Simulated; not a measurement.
The relaxed structure here is a generated cell of Sn: the first start was made by a random draw of sites in a space group, and the end was not matched to a known phase here, so it may be hypothetical. Known forms of Sn include space group No. 141, 227.

One stationary structure of Sn. These are r2SCAN (plane waves to 500 eV, PAW, scalar-relativistic) values and carry that method's errors.

```xyz
1
Lattice="1.6173 -2.7994 0.0000 1.6173 2.7994 0.0000 0.0000 0.0000 3.0496" Properties=species:S:1:pos:R:3 pbc="T T T"
Sn     0.0000     0.0000     0.0000
```

**Question.** Determine the symmetry (to a tolerance of 0.01 Å) and give the standard cell with its independent sites.

**Answer.** Space group P6/mmm (No. 191); a = 3.234 Å, b = 3.234 Å, c = 3.050 Å, α = 90.00°, β = 90.00°, γ = 120.00°

```csv
atom,site,symmetry,x,y,z
Sn,1a,6/mmm,0.0000,0.0000,0.0000
```

This is the AFLOW prototype A_hP1_191_a (A_f, named for the alloy Hg_xSn, not for a known form of pure Sn).

**Question.** Give the shortest distances between elements (the closest pairs, up to four, under 3.6 Å).

**Answer.** Sn–Sn 3.05 Å.

The volume per atom is 27.61 Å³, the density is 7.14 g/cm³ and the band gap is zero (metallic). The density of states at the Fermi level comes out as about 0.40 states/eV/atom (0.05 eV Fermi–Dirac broadening, 17×17×15 k-mesh).

No spin polarisation in the result.

The run could not lose the symmetry of its start: the end is stationary, and may be a saddle point rather than a minimum.
